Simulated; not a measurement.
### Question
Each is relaxed and computed with an electronic-structure code at the PBEsol level (PAW). Which is the only metal?
(A) NbP, P-6m2 (Nb on 1a, P on 1f)
(B) Sr3P4, Fdd2 (Sr on 16b, Sr on 8a, P on 16b, P on 16b)
(C) NbPO5, P4/nmm (Nb on 2c, P on 2b, O on 8i, O on 2c)
(D) Ag3P11, Cm (Pearson symbol mS28)

### Answer
A, NbP, P-6m2 (Nb on 1a, P on 1f). NbP: metal; NbPO5: gap 3.28 eV (indirect); Ag3P11: gap 0.65 eV (indirect); Sr3P4: gap 0.80 eV (indirect). Constructed cells (a structure type filled with these elements, in neither database checked): NbP, P-6m2 (Nb on 1a, P on 1f). Standing as an ambient phase not checked: NbPO5, P4/nmm (Nb on 2c, P on 2b, O on 8i, O on 2c); Ag3P11, Cm (Pearson symbol mS28); Sr3P4, Fdd2 (Sr on 16b, Sr on 8a, P on 16b, P on 16b). All cells were relaxed under the symmetry of their starts (and spin orders); stability against distortions was not tested throughout. Rows with no word on spin ran without spin polarisation. Spin–orbit coupling is left out wherever it is not named.

Potentials: the later of the program's two PAW sets.
